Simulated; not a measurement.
Task: CdTe (nearly rock salt, I4/mmm) is relaxed with LDA in a plane-wave PAW code. What lattice parameters of the conventional cell result?

Result: a = 4.190 Å, c = 5.942 Å.

Task: Is it a metal or does it have a gap at this level?

Result: No gap at this level.

The start of the workflow was typed in or built on a structure type; the Crystallography Open Database files this formula in space group No. 225, but the cells were not matched. It is not the phase usual at ambient conditions (space group No. 216). The cell lies within 0.08 Å of space group Fm-3m (rock salt), so the lower symmetry may be a remainder of the relaxation. Symmetry was held in the LDA relaxation; of distortions, only those at the zone centre were tested. The volume moved by -19 % from the start of the relaxation. Spin–orbit coupling is left out wherever it is not named.

Potentials: the later of the program's two PAW sets.
